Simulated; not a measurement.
Task: Each is relaxed and computed with DFT-PBEsol with PAW potentials. Which is the only one with a gap?
A. CsPbBr3, Pnma (Cs on 4c, Pb on 4a, Br on 4c, Br on 8d)
B. MnP, Pnma (Mn on 4c, P on 4c)
C. NiGe, Pnma (Ni on 4c, Ge on 4c)
D. SiRh2, Pnma (Si on 4c, Rh on 4c, Rh on 4c)

Result: A, CsPbBr3, Pnma (Cs on 4c, Pb on 4a, Br on 4c, Br on 8d). CsPbBr3: gap 1.85 eV (direct); SiRh2: metal; NiGe: metal; MnP: metal. Spin orders computed, not proven ground states: MnP, Pnma (Mn on 4c, P on 4c) ferromagnetic. Standing as an ambient phase not checked: SiRh2, Pnma (Si on 4c, Rh on 4c, Rh on 4c); MnP, Pnma (Mn on 4c, P on 4c). All cells were relaxed under the symmetry of their starts (and spin orders); stability against distortions was not tested throughout. Rows with no word on spin ran without spin polarisation. Scalar-relativistic: spin–orbit coupling is off unless named, which matters more the heavier the elements.

Potentials: the later of the program's two PAW sets.
